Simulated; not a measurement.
# RbH: settings compared

Launch command:

```bash
dft run input.yaml --threads 1 --pin off --max-ram 2560MiB --backend cpu --events-out ev --progress --plain --runs-dir out
```

The input file (plane waves):

```yaml
crystal:
  lattice:
    - [-3.080387, -0.000603, 3.057986]
    - [3.045249, -6.16514, 3.024054]
    - [3.02251, 6.141195, 2.998903]
  atoms:
    - { symbol: H, position: [0.03605, 0.007984, 0.008741], spin: 0.5 }
    - { symbol: Rb, position: [0.025052, 0.501912, 0.483145] }
    - { symbol: Rb, position: [0.474731, 0.99067, 0.493452] }
    - { symbol: Rb, position: [0.511383, 0.487992, 0.99732] }
    - { symbol: H, position: [0.029291, 0.251259, 0.752011] }
    - { symbol: H, position: [0.025008, 0.752913, 0.252902] }
    - { symbol: H, position: [0.530972, 0.255012, 0.250064] }
    - { symbol: Rb, position: [0.480399, 0.758049, 0.738645] }
kpoints:
  mp_grid: { grid: [4, 3, 3], shift: [0.5, 0.5, 0.0] }
magnetization:
  spin_polarized: true
scf:
  occupations: { method: fermi_dirac }
hamiltonian:
  pseudopotentials: { kind: paw }
  xc: pbe
total_charge: 1
basis:
  ecutwfc: 420
output:
  forces: true
  stress: true
  eigenvalues: true
```

Origin of the cell: a cell with a point defect, so it need not be a known compound.

The smearing width isn't typed, so it takes its default of 0.1 eV.

Output of this run (shortened):

```
SCF iter   1: F=—  HF=-13133.629546 eV  Δρ=1.83e-2  dr2=5.04e0  dr2_m=5.85e-2  M=0.991 μB ∫|m|=0.992 μB
SCF iter   2: F=—  HF=-13132.744766 eV  Δρ=1.04e-2  dr2=2.00e0  dr2_m=3.26e-3  M=0.999 μB ∫|m|=1.016 μB  defer=60
SCF iter   3: F=—  HF=-13132.269073 eV  Δρ=6.83e-3  dr2=2.63e-1  dr2_m=9.98e-3  M=0.949 μB ∫|m|=1.011 μB  defer=60
SCF iter   4: F=—  HF=-13132.285861 eV  Δρ=2.71e-3  dr2=6.89e-2  dr2_m=3.34e-3  M=0.982 μB ∫|m|=1.025 μB  defer=44
SCF iter   5: F=—  HF=-13132.346774 eV  Δρ=1.53e-3  dr2=1.41e-2  dr2_m=2.88e-3  M=0.984 μB ∫|m|=1.032 μB  defer=38
[… 6 lines left out …]
SCF iter  12: F=—  HF=-13132.370252 eV  Δρ=4.59e-5  dr2=1.34e-5  dr2_m=1.31e-6  M=0.990 μB ∫|m|=1.029 μB  defer=45
SCF iter  13: F=—  HF=-13132.370253 eV  Δρ=2.36e-5  dr2=3.19e-6  dr2_m=3.56e-7  M=0.990 μB ∫|m|=1.029 μB  defer=45
SCF iter  14: F=—  HF=-13132.370253 eV  Δρ=4.22e-6  dr2=8.37e-8  dr2_m=1.31e-8  M=0.990 μB ∫|m|=1.029 μB
SCF iter  15: F=—  HF=-13132.370253 eV  Δρ=1.41e-6  dr2=1.07e-8  dr2_m=1.52e-9  M=0.990 μB ∫|m|=1.029 μB
SCF iter  16: F=-13132.370253 eV  HF=-13132.370253 eV  Δρ=5.94e-7  dr2=2.18e-9  dr2_m=2.12e-10  M=0.990 μB ∫|m|=1.029 μB
SCF 1 converged in 16 iterations: F = -13132.370253 eV  dr2 = 2.18e-9
SCF converged after 16 iterations
Magnetization: 0.9899 μB (19.9950 up, 19.0050 down)
Absolute magnetization: 1.0288 μB (∫|ρ↑−ρ↓|, with the PAW one-centre terms)
Spin contamination: 0.0145 ħ² per cell (⟨S²⟩ above its minimum at these occupations)
Per-site moments (μB) at R_I (Å): [(0.539070, 1.219297), (0.007062, 1.211540), (0.001806, 1.161770), (0.002413, 1.207075), (0.087910, 1.207075), (0.069807, 1.161770), (0.173999, 1.220441), (0.007893, 1.211540)]
Free energy (F): -13132.370253 eV
Harris-Foulkes:  -13132.370253 eV  (|F-HF|=1.00e-9)
Internal energy: -13132.330760 eV  (E = F + TS)
E sigma→0 (E₀):  -13132.350507 eV
Entropy (-TS):   -0.039493 eV (-4.937 meV/atom)
Fermi energy:    2.649621 eV
--- Per-component energies (eV) ---
  E_band       = -408.051871
  E_kinetic    = 813.176668
  E_local      = -2613.972040  (includes V_loc(G=0)·N_el)
  E_nonlocal   = 695.975435
  E_hartree    = 714.645274
  E_xc         = -549.983474
  E_vxc        = -583.254866  (∫ρ·V_xc dr)
  E_paw        = -10473.142078  (= ΣΔE_a)
  E_vpaw       = -149.263854  (= ΣTr[D̂ρ^β])
  E_aug_tail   = -0.003986  (compensation charges beyond the density's cutoff)
  E_ewald      = -1719.026559
  E_smearing   = -0.039493  (= −TS)
  E_deformation_potential = 8.977877  (in the stress; not in F)
[… 5 lines left out …]
  atom   4  Rb    -0.106907     1.061452     0.012892
  atom   5  H      0.027327    -0.359514    -0.049821
  atom   6  H      0.061084     0.427034    -0.051247
  atom   7  H      0.400124    -0.002861     0.323071
  atom   8  Rb     1.157517     0.758954     1.847691
  max |Σ_I F_I| component: 4.54e-6 eV/Å
--- Stress (GPa, compression-positive) ---
        1.827862      -0.014884      -1.334935
       -0.014884       4.909608       0.124072
       -1.334935       0.124072       3.310957
  P = ⅓ Tr σ = 3.3495 GPa (33.495 kbar)
```

The same input was run again with these changes:

1. `crystal.symmetry` default → { detect: false }; `kpoints.mp_grid.grid` [4, 3, 3] → [3, 2, 2]
2. `basis.ecutwfc` 420 → "600 eV"; `scf.n_extra_bands` default → 8; `scf.initial_density.chi_scale` default → 0.0
3. `scf.mixing.algorithm` default → msr1; `scf.mixing.beta` default → 0.1; `scf.mixing.preconditioner` default → ldos; `scf.occupations.method` fermi_dirac → tetrahedron
4. `scf.mixing.preconditioner` default → kerker_dos; `magnetization` { spin_polarized: true } → { spin_polarized: true } (starts: ferro); `scf.occupations.method` fermi_dirac → tetrahedron_uncorrected; typed moments: H1 0.5, Rb2 3, Rb3 2, Rb4 3, H5 1, H6 3, H7 2, Rb8 2

| run | end | SCF iterations | P (GPa) | max force component (eV/Å) | gap on mesh (eV) | moment (μB) | ΔE(σ→0) (meV/atom) |
| --- | --- | --- | --- | --- | --- | --- | --- |
| base | converged | 16 | – | 2.042 | – | 0.99 | 0 |
| 1 | converged | 16 | – | 2.046 | – | 0.99 | 0.68 |
| 2 | converged | 21 | – | 2.042 | – | 0.99 | -0.79 |
| 3 | input refused | 0 | – | – | – | – | – |
| 4 | converged | 20 | – | 2.050 | 0.40 | 1.00 | -1.13 |

Energies are compared only where functional, datasets, charge and starting cell are the same.

Caveats of the base run: charged cell with a uniform background, whose pressure depends on convention; one start, so the magnetic state may not be the lowest; the k mesh is coarse if the cell is a metal.

Run 4: a starting moment was lost.

The base run ran for 14 s on 1 thread of Intel(R) Xeon(R) 6975P-C (Granite Rapids), on a shared host, peak memory 0.54 GiB, from the program's own first density.
